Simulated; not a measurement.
Cs (fcc (Cu type)), relaxed with PBEsol (plane waves, PAW): a = 7.5697 Å, b = 7.5697 Å, c = 7.5697 Å, α = 90.00°, β = 90.00°, γ = 90.00°.

The same phase is relaxed and computed with r²SCAN in the same code. What is the cell now?

a = 7.9118 Å, b = 7.9118 Å, c = 7.9118 Å, α = 90.00°, β = 90.00°, γ = 90.00°.

Not the usual ambient phase: Cs, fcc (Cu type). All cells were relaxed under the symmetry of their starts (and spin orders); stability against distortions was not tested throughout. Scalar-relativistic: spin–orbit coupling is off unless named, which matters more the heavier the elements.

Potentials: the later of the program's two PAW sets.

The program is a plane-wave DFT code.
